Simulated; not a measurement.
NiBi3 (Cu3Au type), relaxed with PBEsol (plane waves, PAW): a = b = c = 4.6492 Å, α = β = γ = 90.00°.

| Property | Value |
|---|---|
| ΔH_f (eV/atom) | 0.43 |
| B₀ by P(V) fit (GPa) | 69.5 |

Question: The same phase is relaxed and computed with r²SCAN in the same code. What are the cell and these values now?

Answer: a = b = c = 4.705 Å, α = β = γ = 90.00°.

- ΔH_f (eV/atom) = 0.58
- B₀ by P(V) fit (GPa) = 64.3

Constructed cells (a structure type filled with these elements, in neither database checked): NiBi3, Cu3Au type. Began spin-polarised and lost the moments: NiBi3, Cu3Au type with PBEsol; NiBi3, Cu3Au type with r²SCAN. Unstable at this level: NiBi3, Cu3Au type with PBEsol. All cells were relaxed under the symmetry of their starts (and spin orders); stability against distortions was not tested throughout. Scalar-relativistic: spin–orbit coupling is off unless named, which matters more the heavier the elements.

Potentials: the earlier of the program's two PAW sets. The files were generated under PBE; for other functionals the program regenerates the frozen cores, and for LDA and PBEsol the local potential too.

The program is a plane-wave DFT code.

Formation energies count from the lowest solids of the elements computed at the same level, not from gases.
